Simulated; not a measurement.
Sn:
```
CELL_PARAMETERS angstrom
     -1.62116     1.62116     2.60245
      1.62116    -1.62116     2.60245
      1.62116     1.62116    -2.60245
ATOMIC_POSITIONS crystal
  Sn 0.00000 0.00000 0.00000
```

Relaxed with r²SCAN. Special points in fractions of this cell's reciprocal vectors: Γ (0.000, 0.000, 0.000); X (0.000, 0.000, 0.500); P (0.250, 0.250, 0.250); N (0.000, 0.500, 0.000); M (0.500, 0.500, -0.500); S (0.347, 0.653, -0.347); S0 (-0.347, 0.347, 0.347); R (-0.194, 0.194, 0.500); G (0.500, 0.500, -0.194).

Task: List the band energies nearest the Fermi level at these points for r²SCAN with spin–orbit coupling (plane waves, PAW).

Result: In eV from the Fermi level; about four levels below and three above (degenerate sets whole), none deeper than 8.9 eV; … stands for higher levels left out; points with the same levels are listed once.

| k | below | above |
|---|---|---|
| Γ | – | 7.37 7.37 8.45 8.45 |
| X | -4.23 -4.23 -3.51 -3.51 | 1.12 1.12 2.26 2.26 |
| P | -2.06 -2.06 -1.71 -1.71 | 0.51 0.51 10.01 10.01 |
| N | -7.00 -7.00 -4.86 -4.86 | 4.63 4.63 7.38 7.38 |
| M | -6.31 -6.31 -4.52 -4.52 | 3.15 3.15 3.60 3.60 |
| S | -2.94 -2.94 -2.44 -2.44 | 4.92 4.92 8.30 8.30 |
| R | -1.34 -1.34 -0.26 -0.26 | 10.51 10.51 … |

Space group I4/mmm (body-centred tetragonal). With c/a near 1.6, this cell is not tin's known high-pressure body-centred tetragonal phase, whose c/a is below one. It is computed here at zero pressure and temperature. Symmetry was held in the r²SCAN relaxation. At this level one shear constant comes out slightly negative (C66 about -2.3 GPa); such small values in metals depend on k-mesh and smearing, so mechanical stability is not settled.

Potentials: the earlier of the program's two PAW sets.
